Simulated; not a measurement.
ZnNi:
```cif
data_NiZn
_chemical_formula_sum 'Zn1 Ni1'
_space_group_name_H-M_alt 'P 1'
_space_group_IT_number 1
_cell_length_a 2.84175
_cell_length_b 2.84175
_cell_length_c 2.84175
_cell_angle_alpha 90.000
_cell_angle_beta 90.000
_cell_angle_gamma 90.000
loop_
_space_group_symop_operation_xyz
  'x, y, z'
loop_
_atom_site_label
_atom_site_type_symbol
_atom_site_fract_x
_atom_site_fract_y
_atom_site_fract_z
_atom_site_occupancy
Zn1 Zn 0.50000 0.50000 0.50000 1
Ni1 Ni 0.00000 0.00000 0.00000 1
```

Relaxed with PBEsol.

Question: Decompose the optical modes at the zone centre into irreducible representations, and say which are infrared and Raman allowed.

Answer: Point group m-3m: Γ_opt = T1u. Infrared: T1u. Raman: none.

Question: Assign frequencies (DFPT, PBEsol in a plane-wave PAW code).

Answer: T1u 252 cm⁻¹.

Space group Pm-3m (CsCl type). The workflow started from a Materials Project entry (that database holds measured and hypothetical structures alike); the Crystallography Open Database files this formula in space group No. 221, but the cells were not matched. Its standing as an ambient phase is unchecked. The PBEsol relaxation kept the symmetry of its start. At this level the phase is mechanically unstable. The run is not spin-polarised. As this level gives no gap, phonon frequencies hold no LO–TO term and depend on the k-mesh and smearing (Fermi–Dirac, 0.1 eV here).

Potentials: the later of the program's two PAW sets.
